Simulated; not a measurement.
Relaxation of a generated cell, AlCu placed in the AFLOW prototype AB_oP8_62_c_c (B29, as in SnS); 8 atoms in the cell, which starts as Pnma (No. 62), oP8; a = 9.249 Å, b = 3.294 Å, c = 3.581 Å, α = 90.00°, β = 90.00°, γ = 90.00°. All values below come from PBEsol (plane waves to 420 eV, PAW, scalar-relativistic). Γ-centred k-mesh 4×10×9 on the run's cell (coarser than for final values), Fermi–Dirac smearing 0.05 eV. This is the first round of the run.

The optimiser's lines from the output (shortened; P is positive under compression):

```
relax step   1: F+E_penalty+E_count = -28448.94053487 eV  Δ(F+E_penalty+E_count) = +0.000e0 eV  max|allowed force component| = 2.620e0 eV/Å  Δτ_max = 0.0000 Å  P = +19.845 GPa  Ω = 109.103 Å³  (8 SCF iters, dr2 threshold 1.00e-7 eV, accepted)
relax step   2: F+E_penalty+E_count = -28450.77539789 eV  Δ(F+E_penalty+E_count) = -1.835e0 eV  max|allowed force component| = 1.421e0 eV/Å  Δτ_max = 0.1195 Å  P = +11.184 GPa  Ω = 110.359 Å³  (7 SCF iters, dr2 threshold 8.00e-7 eV, accepted)
relax step   3: F+E_penalty+E_count = -28452.43685493 eV  Δ(F+E_penalty+E_count) = -1.661e0 eV  max|allowed force component| = 9.637e-1 eV/Å  Δτ_max = 0.1948 Å  P = +3.067 GPa  Ω = 112.823 Å³  (7 SCF iters, dr2 threshold 8.00e-7 eV, accepted)
relax step   4: F+E_penalty+E_count = -28453.35511122 eV  Δ(F+E_penalty+E_count) = -9.183e-1 eV  max|allowed force component| = 6.477e-1 eV/Å  Δτ_max = 0.1870 Å  P = -0.125 GPa  Ω = 113.801 Å³  (8 SCF iters, dr2 threshold 8.00e-7 eV, accepted)
relax step   5: F+E_penalty+E_count = -28453.63883630 eV  Δ(F+E_penalty+E_count) = -2.837e-1 eV  max|allowed force component| = 4.682e-1 eV/Å  Δτ_max = 0.1621 Å  P = +0.752 GPa  Ω = 112.947 Å³  (8 SCF iters, dr2 threshold 8.00e-7 eV, accepted)
relax step   6: F+E_penalty+E_count = -28453.93619414 eV  Δ(F+E_penalty+E_count) = -2.974e-1 eV  max|allowed force component| = 4.323e-1 eV/Å  Δτ_max = 0.0615 Å  P = -1.180 GPa  Ω = 112.449 Å³  (7 SCF iters, dr2 threshold 8.00e-7 eV, accepted)
relax step   7: F+E_penalty+E_count = -28454.27120233 eV  Δ(F+E_penalty+E_count) = -3.350e-1 eV  max|allowed force component| = 3.241e-1 eV/Å  Δτ_max = 0.0784 Å  P = -1.863 GPa  Ω = 110.483 Å³  (7 SCF iters, dr2 threshold 8.00e-7 eV, accepted)
relax step   8: F+E_penalty+E_count = -28454.59982353 eV  Δ(F+E_penalty+E_count) = -3.286e-1 eV  max|allowed force component| = 2.085e-1 eV/Å  Δτ_max = 0.0737 Å  P = -1.051 GPa  Ω = 107.416 Å³  (7 SCF iters, dr2 threshold 8.00e-7 eV, accepted)
relax step   9: F+E_penalty+E_count = -28454.68512908 eV  Δ(F+E_penalty+E_count) = -8.531e-2 eV  max|allowed force component| = 4.535e-2 eV/Å  Δτ_max = 0.0807 Å  P = -0.406 GPa  Ω = 105.552 Å³  (8 SCF iters, dr2 threshold 8.00e-7 eV, accepted)
relax step  10: F+E_penalty+E_count = -28454.67177192 eV  Δ(F+E_penalty+E_count) = +1.336e-2 eV  max|allowed force component| = 1.424e-1 eV/Å  Δτ_max = 0.0292 Å  P = +2.409 GPa  Ω = 103.951 Å³  (7 SCF iters, dr2 threshold 8.00e-7 eV, rejected (line search))
relax step  11: F+E_penalty+E_count = -28454.68830081 eV  Δ(F+E_penalty+E_count) = -3.172e-3 eV  max|allowed force component| = 3.690e-2 eV/Å  Δτ_max = 0.0141 Å  P = -0.746 GPa  Ω = 105.617 Å³  (10 SCF iters, accepted)
relax step  12: F+E_penalty+E_count = -28454.69842686 eV  Δ(F+E_penalty+E_count) = -1.013e-2 eV  max|allowed force component| = 2.029e-2 eV/Å  Δτ_max = 0.0100 Å  P = +0.029 GPa  Ω = 105.447 Å³  (6 SCF iters, dr2 threshold 8.00e-7 eV, accepted)
relax step  13: F+E_penalty+E_count = -28454.69859574 eV  Δ(F+E_penalty+E_count) = -1.689e-4 eV  max|allowed force component| = 1.937e-3 eV/Å  Δτ_max = 0.0041 Å  P = +0.027 GPa  Ω = 105.447 Å³  (6 SCF iters, dr2 threshold 3.32e-8 eV, accepted)
relax step  14: F+E_penalty+E_count = -28454.69859096 eV  Δ(F+E_penalty+E_count) = +4.783e-6 eV  max|allowed force component| = 3.680e-4 eV/Å  Δτ_max = 0.0009 Å  P = -0.003 GPa  Ω = 105.470 Å³  (6 SCF iters, dr2 threshold 3.18e-9 eV, accepted)
relax step  15: F+E_penalty+E_count = -28454.80664292 eV  Δ(F+E_penalty+E_count) = -1.081e-1 eV  max|allowed force component| = 9.686e-3 eV/Å  Δτ_max = 0.0000 Å  P = +1.519 GPa  Ω = 105.470 Å³  stress off target by 4.07e0 GPa  SCF on the basis re-selected at this cell (its energy is not comparable with the rows above)  (9 SCF iters)
relax step  16: F+E_penalty+E_count = -28454.82662572 eV  Δ(F+E_penalty+E_count) = -1.998e-2 eV  max|allowed force component| = 3.610e-3 eV/Å  Δτ_max = 0.0036 Å  P = +0.402 GPa  Ω = 106.237 Å³  (6 SCF iters, dr2 threshold 8.00e-7 eV, accepted)
relax step  17: F+E_penalty+E_count = -28454.82810361 eV  Δ(F+E_penalty+E_count) = -1.478e-3 eV  max|allowed force component| = 8.775e-3 eV/Å  Δτ_max = 0.0026 Å  P = -0.116 GPa  Ω = 106.597 Å³  (6 SCF iters, dr2 threshold 8.00e-7 eV, accepted)
relax step  18: F+E_penalty+E_count = -28454.82821686 eV  Δ(F+E_penalty+E_count) = -1.133e-4 eV  max|allowed force component| = 9.685e-4 eV/Å  Δτ_max = 0.0015 Å  P = +0.002 GPa  Ω = 106.509 Å³  (6 SCF iters, dr2 threshold 5.41e-8 eV, accepted)
relax step  19: F+E_penalty+E_count = -28454.82876610 eV  Δ(F+E_penalty+E_count) = -5.492e-4 eV  max|allowed force component| = 8.508e-4 eV/Å  Δτ_max = 0.0000 Å  P = +0.006 GPa  Ω = 106.509 Å³  stress off target by 1.12e-2 GPa  SCF on the basis re-selected at this cell (its energy is not comparable with the rows above)  (10 SCF iters)
```

From the first to the last row the energy changes by -0.74 eV/atom and the volume by -2.4 %. The last row is marked as not comparable with the walk above it, whose basis was carried along; it does compare with step 1, since both stand on a basis selected at the nominal cutoff for their own cell.

Energy and pressure jump between steps 14 and 15 at one geometry, where the plane-wave basis was selected anew. While the cell walks, the set of plane waves is carried along, so its effective cutoff drifts with the strain; re-selecting it at 420 eV moved the energy by -0.014 eV/atom and the pressure by 1.5 GPa. Only step 1 and rows on a re-selected basis compare with each other.

Step 10 was rejected by the optimiser.

Later rounds, restarted from the end of this one on a renewed k-mesh, logged 4 more steps and released under 0.01 eV/atom more. The final structure after all rounds: Cmcm (No. 63), oS8; a = 2.839 Å, b = 9.392 Å, c = 3.991 Å, α = β = γ = 90.00°. Between re-selections the logged energies stand on a plane-wave basis carried along with the cell. No spin polarisation in the result.

The run could not lose the symmetry of its start: the end is stationary, and may be a saddle point rather than a minimum.

The relaxed structure here is a generated cell of AlCu: the first start was made by placing the elements on the sites of a structure type, and the end was not matched to a known phase here, so it may be hypothetical.
